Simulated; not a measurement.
CaSi2 in space group P-3m1 (No. 164; Ca on 1a, Si on 2d) under volume change, PBE (plane waves, PAW), shape and atoms relaxed at each volume.

```tsv
V (Å³/atom)	E − E(relaxed) (meV/atom)	P (GPa)
19.649	35.5	6.05
20.297	15.2	3.94
20.944	3.6	1.85
21.592	0.0	0.00
22.240	3.3	-1.61
22.888	12.7	-3.00
23.536	27.3	-4.21
```

Task: What does a third-order Birch–Murnaghan fit give for V₀, B₀ and B′?

Result: V₀ = 21.61 Å³/atom, B₀ = 56.3 GPa, B′ = 2.9.

The workflow started from an entry of the Crystallography Open Database (COD). Whether it is the stable phase at ambient conditions was not checked. Symmetry was held in the PBE relaxation; its stability against distortions is not shown here.

Potentials: the later of the program's two PAW sets.
